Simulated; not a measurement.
Data:

GdCu5:
```yaml
crystal:
  lattice:
    - [5.02221, 0.00000, 0.00000]
    - [-2.51111, 4.34936, 0.00000]
    - [0.00000, 0.00000, 4.03262]
  atoms:
    - { symbol: Cu, position: [0.50000, 0.00000, 0.50000] }
    - { symbol: Cu, position: [0.50000, 0.50000, 0.50000] }
    - { symbol: Cu, position: [0.00000, 0.50000, 0.50000] }
    - { symbol: Cu, position: [0.33333, 0.66667, 0.00000] }
    - { symbol: Cu, position: [0.66667, 0.33333, 0.00000] }
    - { symbol: Gd, position: [0.00000, 0.00000, 0.00000], spin: 7.4 }
```

This is the r²SCAN-relaxed structure.

**Question.** All from the unnamed program at the r²SCAN level (PAW), unless another level is named. Estimate the density of states at the Fermi level.

**Answer.** 0.58 states/eV per atom (mean over ±0.08 eV).

**Question.** Give the formation energy from the elements (no fitted shifts).

**Answer.** -0.17 eV/atom.

Space group P6/mmm. The workflow started from an entry of the Crystallography Open Database (COD). Its standing as an ambient phase is unchecked. The cell was relaxed with r²SCAN under the symmetry of its start; its stability against distortions is not shown here. The final state is ferromagnetic, the only order run, not a proven ground state. Caveat: open 4f shells can settle in a state that is not the lowest. Other orbital occupations within this spin state were not tried. No Hubbard U is applied. The references are the lowest solids computed at this level, not always the standard phases. Scalar-relativistic: spin–orbit coupling is off unless named, which matters more the heavier the elements.

Potentials: the later of the program's two PAW sets.
